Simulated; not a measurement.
Zn₄Te₃S in space group P-4m2 (No. 115; Pearson symbol tP8) under volume change, DFT-PBEsol with PAW potentials, shape and atoms relaxed at each volume.

```
V (Å³/atom)  E − E(relaxed) (meV/atom)  P (GPa)  gap on the k-mesh (eV)
-----------  -------------------------  -------  ----------------------
23.243                            42.7     6.50                    1.28
24.009                            17.9     3.96                    1.22
24.775                             4.2     1.82                    1.14
25.542                             0.0     0.00                    1.06
26.308                             3.8    -1.53                    0.96
27.074                            14.3    -2.83                    0.87
27.841                            30.5    -3.93                    0.78
```

### Question
What does a third-order Birch–Murnaghan fit give for V₀, B₀ and B′?

### Answer
V₀ = 25.54 Å³/atom, B₀ = 55.5 GPa, B′ = 4.6.

### Question
How does the gap respond to pressure near equilibrium?

### Answer
dE_g/d ln V ≈ -2.9 eV, so dE_g/dP = −(dE_g/d ln V)/B₀ ≈ 51 meV/GPa (for the gap sampled on this mesh).

The start of the workflow was typed in or built on a structure type; neither database checked (COD, Materials Project) lists it. Its standing as an ambient phase is unchecked. The cell was relaxed with PBEsol under the symmetry of its start; whether a distortion lowers the energy is not shown. Spin–orbit coupling is left out wherever it is not named.

Potentials: the earlier of the program's two PAW sets. The files were generated under PBE; for other functionals the program regenerates the frozen cores, and for LDA and PBEsol the local potential too.
